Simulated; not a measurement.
## ThSi2Pt2: reading a single point

```
CELL_PARAMETERS angstrom
0.00000 4.21806 0.00000
4.21806 0.00000 0.00000
2.10903 2.10903 -4.84962
ATOMIC_POSITIONS crystal
Si 0.37500 0.37500 0.25000
Si 0.62500 0.62500 0.75000
Pt 0.75000 0.25000 0.50000
Pt 0.25000 0.75000 0.50000
Th 0.00000 0.00000 0.00000
```

Method: r2SCAN, no spin polarisation; PAW, plane waves to 500 eV, 9×9×9 Γ-centred mesh, fermi-dirac occupations (width 0.1 eV), atoms fixed.

Where is the largest force?

The largest is on Si1 (and as large on other atoms): 0.99 eV/Å, components (0.00, 0.00, 0.99). It makes 0° with the line to a nearest neighbour, Si2 at 2.42 Å, pointing towards it.

What happens at the Fermi level?

It is a metal, with about 2.3 states/eV a cell as the mean within 0.25 eV of the Fermi level, mostly Pt d (30 %), Th d (23 %) and Si p (23 %).

Is it stable against the elements?

-1.05 eV an atom against the elements' usual phases (free molecules for gases, crystals otherwise, with no correction for O₂ or N₂), so it is bound against them; other compounds may still compete. Relaxing would lower it.

What does the stress say?

The pressure is 9.3 GPa (compression positive), so with the atoms held at these fractions the cell would first expand; the forces are large, so a full relaxation may end otherwise.

How is the charge shared?

Bader charges in e: Th +1.93, Si +0.49, Pt -1.46. In the mean Th gives up most and Pt takes most.

Origin: a database entry at a rescaled volume.

Time and hardware: the run behind this (5 atoms in its input) took 97 s of wall time on one thread (processor not recorded). The program was a development build.
